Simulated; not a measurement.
Data:

SiBi2O5:
```cif
data_Bi8O20Si4
_chemical_formula_sum 'Si4 Bi8 O20'
_space_group_name_H-M_alt 'Cmcm'
_space_group_IT_number 63
_space_group_name_Hall '-C 2c 2'
_cell_length_a 15.15083
_cell_length_b 5.48220
_cell_length_c 5.30615
_cell_angle_alpha 90.000
_cell_angle_beta 90.000
_cell_angle_gamma 90.000
loop_
_atom_site_label
_atom_site_type_symbol
_atom_site_symmetry_multiplicity
_atom_site_Wyckoff_symbol
_atom_site_fract_x
_atom_site_fract_y
_atom_site_fract_z
_atom_site_occupancy
Si1 Si 4 c 0.00000 0.31920 0.25000 1
Bi1 Bi 8 g 0.33486 0.28327 0.25000 1
O1 O 8 e 0.24956 0.00000 0.00000 1
O2 O 8 g 0.09189 0.17283 0.25000 1
O3 O 4 b 0.00000 0.50000 0.00000 1
```
(The calculation used a cell of 16 atoms; values per cell refer to that cell.)

This is the r²SCAN-relaxed structure.

**Question.** All from DFT-r²SCAN with PAW potentials, unless another level is named. Give the Bader charges.

**Answer.** Si +3.32, Bi +2.00, O -1.71 to -1.23 e.

The start of the workflow was typed in or built on a structure type; neither database checked (COD, Materials Project) lists it. Its standing as an ambient phase is unchecked. The r²SCAN relaxation kept the symmetry of its start; whether a distortion lowers the energy is not shown. Spin–orbit coupling is left out wherever it is not named.

Potentials: the earlier of the program's two PAW sets. The files were generated under PBE; for other functionals the program regenerates the frozen cores, and for LDA and PBEsol the local potential too.
